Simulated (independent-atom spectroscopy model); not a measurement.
Calculated for a thin film: kinematic factor at the mean atomic weight, Rutherford cross section in the laboratory frame with L'Ecuyer screening, area = atoms × cross section. Energy loss, isotope splitting and nuclear resonances are left out, resolution is ideal, and atoms about as light as the ion give no peak. Conditions: 1.5 MeV ⁴He ions, scattering angle 150°.

Q: Which composition gives this spectrum?

```tsv
energy (keV)	relative intensity
859	4.7
1162	90.3
1349	100.0
```

In this model the signal per atom, relative to the largest, is 0.0474 for the peak at 859, 0.226 for the peak at 1162, 1.00 for the peak at 1349.

A. PrAlNi₄
B. Pr₂AlNi₂
C. PrAl₃Ni₂
D. PrAl₂Ni₃

A: A. Assignments: 859 Al, 1162 Ni, 1349 Pr. Intensity over signal per atom gives Al 4.7/0.0474 ≈ 100, Ni 90.3/0.226 ≈ 400, Pr 100.0/1.00 ≈ 100, in the ratio 1 : 4 : 1.
